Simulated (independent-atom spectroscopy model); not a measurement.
# X-ray reflectivity of LiF / Au / Al₂O₃ / MgO

Model calculation of the specular X-ray reflectivity by Parratt recursion with Névot-Croce roughness and Henke factors; no beam divergence or background; θ is the grazing angle of incidence, not 2θ. Photon energy 10000 eV; layers from the top.

```
layer  density (g/cm³)  thickness (nm)  roughness of its top (nm)
  LiF             2.35            47.7                       0.56
   Au            18.54            10.9                       0.12
Al₂O₃             3.37            14.5                       0.81
  MgO             3.58       substrate                       0.92
```

(θ (°), log₁₀ R): (0.060, 0.00), (0.070, 0.00), (0.080, 0.00), (0.090, 0.00), (0.100, 0.00), (0.110, 0.00), (0.120, 0.00), (0.130, 0.00), (0.140, 0.00), (0.150, 0.00), (0.160, -0.01), (0.170, -0.01), (0.180, -0.04), (0.190, -0.07), (0.200, -0.03), (0.210, -0.04), (0.220, -0.08), (0.230, -0.06), (0.240, -0.04), (0.250, -0.04), (0.260, -0.06), (0.270, -0.08), (0.280, -0.08), (0.290, -0.06), (0.300, -0.06), (0.310, -0.08), (0.320, -0.10), (0.330, -0.11), (0.340, -0.10), (0.350, -0.10), (0.360, -0.11), (0.370, -0.13), (0.380, -0.16), (0.390, -0.18), (0.400, -0.19), (0.410, -0.19), (0.420, -0.22), (0.430, -0.27), (0.440, -0.34), (0.450, -0.41), (0.460, -0.47), (0.470, -0.52), (0.480, -0.62), (0.490, -0.79), (0.500, -1.02), (0.510, -1.29), (0.520, -1.51), (0.530, -1.68), (0.540, -1.78), (0.550, -1.77), (0.560, -1.69), (0.570, -1.64), (0.580, -1.62), (0.590, -1.59), (0.600, -1.50), (0.610, -1.39), (0.620, -1.33), (0.630, -1.33), (0.640, -1.40), (0.650, -1.48)

The reflectivity stays below one half from 0.44° on. Away from its ends the grid shows 3 minima deeper than 0.02 in log₁₀ R, and log₁₀ R is -1.5 at 0.65°.
